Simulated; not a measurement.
# Levels of theory on AcSe (CsCl-type start)

The compound was started in one structure type and brought to zero pressure at each level (plane-wave PAW code unnamed, Gaussian smearing of 0.05 eV, scalar-relativistic unless SOC, spin–orbit coupling, is named).

The structure was built from a prototype; whether the compound forms in it isn't claimed.

The cell at PBEsol (neighbours within 15 % of each site's shortest distance, so a longer bond may be listed from one end only): It takes space group Pm-3m (No. 221, cubic). The conventional cell has a = 3.779 Å, b = 3.779 Å, c = 3.779 Å, α = 90.00°, β = 90.00°, γ = 90.00°. Ac (site symmetry m-3m) is surrounded by 8 Se at 3.27 Å. Se (site symmetry m-3m) is surrounded by 8 Ac at 3.27 Å.

```tsv
level	cutoff (eV)	k-mesh	final group	a (Å)	V (Å³/atom)	gap (eV)	B0 (GPa)	E_f (eV/atom)
PBEsol	600	8×8×8	Pm-3m	3.779	26.99	metal	71	-1.72
r²SCAN	600	10×10×10	Pm-3m	3.849	28.52	metal	66	-1.88
```

Problem. Estimate the row for PBE (600 eV, 10×10×10 mesh).

Solution. final group Pm-3m, a (Å) 3.847, V (Å³/atom) 28.48, gap (eV) metal, B0 (GPa) 62, E_f (eV/atom) -1.63.

Volumes against PBE: PBEsol −5.2 %, r²SCAN +0.1 %. PBEsol < PBE is the usual order of volumes: a stronger gradient correction lowers the energy of inhomogeneous, expanded densities and so lengthens the bonds (here 1.8 % in length from PBEsol to PBE, a third of the change in volume). Of these two, the larger cell is the softer: stretching the PBEsol crystal to the PBE volume along its own (Murnaghan) curve would take its modulus to B0 (V0/V)^B0′ = 71 × (26.99/28.48)^4.7 = 55 GPa, against 62 GPa found, so volume alone would soften it more than is found. The formation energy spans 0.25 eV/atom over the functionals (r²SCAN lowest, PBE highest); the spread holds the functional's effect on the elements as well as on the compound.

Spin–orbit coupling is left out, which matters for the heaviest elements here. The PAW datasets are PBE ones. E_f is the formation energy from the elements run alike, at 0 K, without zero-point energy or dispersion between the molecules, chains or layers of the solid elements; it is good to about 0.01 eV/atom as a calculation.

All runs used the PAW datasets of the set soft_2.

Wall times with 2 atoms in the input, where recorded: PBEsol single point (5 runs), 3.2 to 10 s each on 4 threads (processor not recorded); r2SCAN single point (6 runs), 8.3 to 30 s each on 2 threads of Arm Neoverse V1; PBE single point (8 runs), 8.1 to 36 s each on 2 threads (processor not recorded). Launch command of the longest: `dft run input.yaml --threads 2 --pin off --max-ram 2662MiB --backend cpu --events-out ev --progress --plain --runs-dir out`. Each time covers all that its run computed. Some hosts were shared with other jobs. The program was a development build.
